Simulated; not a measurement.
# Data sheet: Bi$_{2}$SnTe$_{3}$ (DFT)

Bi₂SnTe₃:
```
CELL_PARAMETERS angstrom
      4.73959     0.00000     0.00000
     -2.36980     4.10461     0.00000
      0.00000     0.00000     9.78700
ATOMIC_POSITIONS crystal
  Te 0.33333 0.66667 0.66438
  Bi 0.66667 0.33333 0.83056
  Te 0.00000 0.00000 0.00000
  Bi 0.33333 0.66667 0.16944
  Te 0.66667 0.33333 0.33562
  Sn 0.00000 0.00000 0.50000
```

Space group P-3m1 (No. 164); conventional cell a = b = 4.740 Å, c = 9.787 Å, α = β = 90.00°, γ = 120.00°.

Method: DFT-PBE+D3(BJ) with PAW potentials. Geometry: relaxed at this level of theory. Other levels are named where they apply.

### Cell and energy

- Volume per atom: 31.73 Å³
- Density: 8.02 g/cm³
- Formation energy from the elements (no fitted shifts): -0.14 eV/atom

### Electronic structure

Electronic character: metallic (no gap)
Density of states at the Fermi level: 0.54 states/eV per atom (mean over ±0.08 eV)
Gap with spin–orbit coupling: none (metallic)

### Phonons

- Highest zone-centre frequency = 113 cm⁻¹
- Zone-centre stability = no imaginary mode at Γ

### Charges

- Bader charges: Te -0.52 to -0.46, Bi +0.48, Sn +0.53 e

A made-up cell: these elements were put on the sites of a structure type; neither database checked (COD, Materials Project) lists it. Whether it is the stable phase at ambient conditions was not checked. The cell was relaxed with PBE+D3(BJ) under the symmetry of its start. As this level gives no gap, phonon frequencies hold no LO–TO term and depend on the k-mesh and smearing (Fermi–Dirac, 0.1 eV here). The references are the lowest solids computed at this level, not always the standard phases. Spin–orbit coupling is left out wherever it is not named.

Potentials: the later of the program's two PAW sets.
